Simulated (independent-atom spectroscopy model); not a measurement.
## X-ray reflectivity of Nb / MgO

Model calculation of the specular X-ray reflectivity by Parratt recursion with Névot-Croce roughness and Henke factors; no beam divergence or background; θ is the grazing angle of incidence, not 2θ. Photon energy 17479.3 eV; layers from the top.

```
layer  density (g/cm³)  thickness (nm)  roughness of its top (nm)
   Nb             7.82            6.91                       0.36
  MgO             3.58       substrate                       0.91
```

```
θ (°)  log₁₀ R
  0.1    -0.01
 0.15    -0.27
  0.2    -0.74
 0.25    -1.37
  0.3    -2.18
 0.35    -2.74
  0.4    -2.67
 0.45    -2.74
  0.5    -2.99
 0.55    -3.36
  0.6    -3.67
 0.65    -3.78
  0.7    -3.85
 0.75    -3.98
  0.8    -4.17
 0.85    -4.37
  0.9    -4.53
 0.95    -4.66
    1    -4.78
 1.05    -4.92
  1.1    -5.07
 1.15    -5.21
  1.2    -5.35
 1.25    -5.49
  1.3    -5.62
 1.35    -5.76
  1.4    -5.90
 1.45    -6.04
  1.5    -6.17
 1.55    -6.31
  1.6    -6.45
 1.65    -6.59
  1.7    -6.74
 1.75    -6.88
  1.8    -7.02
 1.85    -7.17
  1.9    -7.32
 1.95    -7.47
    2    -7.62
 2.05    -7.77
  2.1    -7.92
 2.15    -8.08
  2.2    -8.23
 2.25    -8.39
  2.3    -8.55
 2.35    -8.72
  2.4    -8.88
```

The reflectivity stays below one half from 0.2° on. Away from its ends the grid shows 1 minimum deeper than 0.02 in log₁₀ R, and log₁₀ R is -8.9 at 2.4°.
